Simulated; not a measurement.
TePt (Cmcm), relaxed with PBEsol (plane waves, PAW): a = 3.937 Å, b = 10.527 Å, c = 3.891 Å, α = 90.00°, β = 90.00°, γ = 90.00°.

```
Property        Result
--------------  ------
ΔH_f (eV/atom)   -0.15
```

Q: The same phase is relaxed and computed with PBE in the same code. What are the cell and these values now?

A: a = 3.9944 Å, b = 10.7589 Å, c = 3.9295 Å, α = β = γ = 90.00°.

* **ΔH_f (eV/atom)**: -0.12

Typed or built starts, not in the databases checked: TePt, Cmcm (Te on 4c, Pt on 4c). All cells were relaxed under the symmetry of their starts (and spin orders); stability against distortions was not tested throughout. Rows with no word on spin ran without spin polarisation. Scalar-relativistic: spin–orbit coupling is off unless named, which matters more the heavier the elements.

Potentials: the later of the program's two PAW sets.

The program is a plane-wave DFT code.

Formation energies count from the lowest solids of the elements computed at the same level, not from gases.
